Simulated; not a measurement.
# SiRh$_{3}$: what symmetry allows forces and stress to be

```yaml
crystal:
  lattice:
    - [-1.92574, 1.96350, 3.66413]
    - [1.92574, -1.96350, 3.66413]
    - [1.84839, 1.88616, -3.66413]
  atoms:
    - { symbol: Si, position: [0.02168, 0.02168, 0.00000] }
    - { symbol: Rh, position: [0.75077, 0.25077, 0.50000] }
    - { symbol: Rh, position: [0.24193, 0.74193, 0.50000] }
    - { symbol: Rh, position: [0.48561, 0.48561, 0.00000] }
```

Computed with DFT PBEsol, scalar-relativistic, plane waves, PAW.

Plane waves to 420 eV, a k mesh through Γ of 14×14×14 on the computed 4-atom cell and Gaussian smearing (0.10 eV); no spin polarisation.

This distorted cell has space group C2, with 2 operations.

Q: Without a calculation: in which directions can each atom feel a force?

A: A force must be left unchanged by every operation that keeps its atom in place, so it lies in the space that those operations leave fixed. Atoms that the group maps onto each other feel forces of one size.
```json
{"atom": "Si1", "site symmetry": "2", "operations at the site": "2", "equivalent to atom": "1", "allowed force (Cartesian)": "along (0.00, 0.00, 1.00)"}
{"atom": "Rh2", "site symmetry": "2", "operations at the site": "2", "equivalent to atom": "2", "allowed force (Cartesian)": "along (0.00, 0.00, 1.00)"}
{"atom": "Rh3", "site symmetry": "2", "operations at the site": "2", "equivalent to atom": "3", "allowed force (Cartesian)": "along (0.00, 0.00, 1.00)"}
{"atom": "Rh4", "site symmetry": "2", "operations at the site": "2", "equivalent to atom": "4", "allowed force (Cartesian)": "along (0.00, 0.00, 1.00)"}
```

That leaves 4 independent force components of 12, tied by 1 condition that the forces sum to zero, so 3 remain. A relaxation in this cell that keeps the symmetry moves the atoms in these directions alone.

Q: And the stress tensor?

A: It must be invariant under the point group, which leaves 4 independent components: yz, xz vanish.

Q: Do the computed values obey this?

A: Yes. Forces (eV/Å):
```
Si1  0.000  0.000 -1.094
Rh2  0.000  0.000 -0.169
Rh3  0.000  0.000 -0.310
Rh4  0.000  0.000  1.573
```

Stress (GPa, compression positive, xx yy zz yz xz xy): -0.54 -0.33 -2.21 0.00 0.00 4.38. The program imposes the same operations on density, forces and stress, so this confirms the analysis and is no independent test of the calculation.

Run time: the PBEsol single point behind this (4 atoms in its input) needed 1.9 min (wall time) on one thread (processor not recorded). The program was a development build.
